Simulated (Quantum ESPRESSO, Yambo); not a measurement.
A free-standing MoSe2 monolayer (symmetry P-6m2, slab cell 16.3 Å high) under biaxial strain (in the plane), counted from the cell relaxed with PBEsol, atoms relaxed at each step. norm-conserving PBE (stringent potentials; Quantum ESPRESSO, 104 Ry, without SOC); G0W0 in Yambo (6×6×1 Γ-centred k mesh, bands 20 to 160 and a 8 Ry block in the screening, 160 bands in G with the Bruneval-Gonze terminator, plasmon pole fitted at 27.2 eV, slab-truncated Coulomb interaction, stochastic integration of W near q = 0).

| strain s (%) | PBE direct gap at K (eV) | G0W0 direct gap at K (eV) |
|---|---|---|
| -3 | ? | ? |
| -1.5 | 1.746 | 2.496 |
| 0 | 1.580 | 2.311 |
| +1.5 | 1.427 | 2.136 |
| +3 | 1.289 | 1.975 |

Question: Fit a parabola in s to each column by least squares and predict the withheld row.

Answer: PBE: E = 1.580 − 0.1063 s + 0.0031 s² (largest residual 1 meV), giving 1.927 eV at s = -3; the run gave 1.922 eV, a miss of 4 meV. G0W0: E = 2.310 − 0.1199 s + 0.0027 s² (largest residual 1 meV), giving 2.694 eV at s = -3; the run gave 2.685 eV, a miss of 10 meV. The withheld row lies outside the fitted range, so this is an extrapolation. The GW settings are held fixed; their convergence isn't established. The screening block changes size along the series (383 vectors at -3 %, 383 vectors at -1.5 %, 383 vectors at +0 %, 393 vectors at +1.5 %, 405 vectors at +3 %), which puts steps into the G0W0 values. Spin-orbit splittings are left out.
